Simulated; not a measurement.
The Sc–Cu system

Level of theory: DFT PBE, scalar-relativistic, plane waves, PAW. Settings: cutoff 420 eV, Γ-centred meshes spaced at most about 0.3 Å⁻¹, and about 0.25 Å⁻¹ or finer for metals (2π included), Gaussian smearing. No spin polarisation.

The zero of energy is the elements' standard structures at the same level; no fitted shifts are applied.

All energies are static (0 K, no zero-point motion).

Database cells and invented structures were relaxed alike (other known phases may be missing); the table has the lowest at each composition. Materials Project cells can be hypothetical.

```
 phase  lowest structure                reached from  V (Å³/atom)  ΔE_f (eV/atom)  above hull (eV/atom)  gap on mesh (eV)
 Sc3Cu   P-6m2 (No. 187)                 random cell         21.9           0.013                 0.155              0.00
Sc3Cu2   P-3m1 (No. 164)         Al3Pd2 type (P-3m1)         19.9          -0.101                 0.126              0.00
  ScCu   Pm-3m (No. 221)  a cell as deposited in COD         17.3          -0.284                 0.000              0.00
Sc2Cu3   P-3m1 (No. 164)         Ga3Pt2 type (P-3m1)         18.8           0.084                 0.356              0.00
 ScCu2  I4/mmm (No. 139)    a Materials Project cell         15.3          -0.264                 0.000              0.00
```

On the hull of the phases computed: ScCu, ScCu2. The deepest is ScCu at -0.284 eV/atom.

Sc3Cu2 in this cell would release 126 meV/atom by parting into 20.0 % Sc + 80.0 % ScCu (shares of atoms). Sc3Cu in this cell would release 155 meV/atom by parting into 50.0 % Sc + 50.0 % ScCu (shares of atoms). Sc2Cu3 in this cell would release 0.36 eV/atom by parting into 40.0 % ScCu + 60.0 % ScCu2 (shares of atoms). Some types were kept out of the candidates beforehand, so the set may lack a known form.
